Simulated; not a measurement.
MgSe:
```yaml
crystal:
  lattice:
    - [0.00000, 2.69581, 2.69581]
    - [2.69581, 0.00000, 2.69581]
    - [2.69581, 2.69581, 0.00000]
  atoms:
    - { symbol: Se, position: [0.00000, 0.00000, 0.00000] }
    - { symbol: Mg, position: [0.50000, 0.50000, 0.50000] }
```

x, y and z are the axes in which the lattice vectors are written.

Question: Give the high-frequency dielectric tensor and the Born effective charge tensors of the independent atoms from DFPT, DFT-LDA with PAW potentials.

Answer: 
ε∞:
```
6.71  0.00  0.00
0.00  6.71  0.00
0.00  0.00  6.71
```
Z* of atom 1 (Se), rows: field, columns: displacement, in e:
```
-2.41   0.00   0.00
 0.00  -2.41   0.00
 0.00   0.00  -2.41
```
Z* of atom 2 (Mg), rows: field, columns: displacement, in e:
```
2.41  0.00  0.00
0.00  2.41  0.00
0.00  0.00  2.41
```

Space group Fm-3m (rock salt). The cell was relaxed with LDA under the symmetry of its start. Spin–orbit coupling is left out wherever it is not named.

Potentials: the later of the program's two PAW sets.
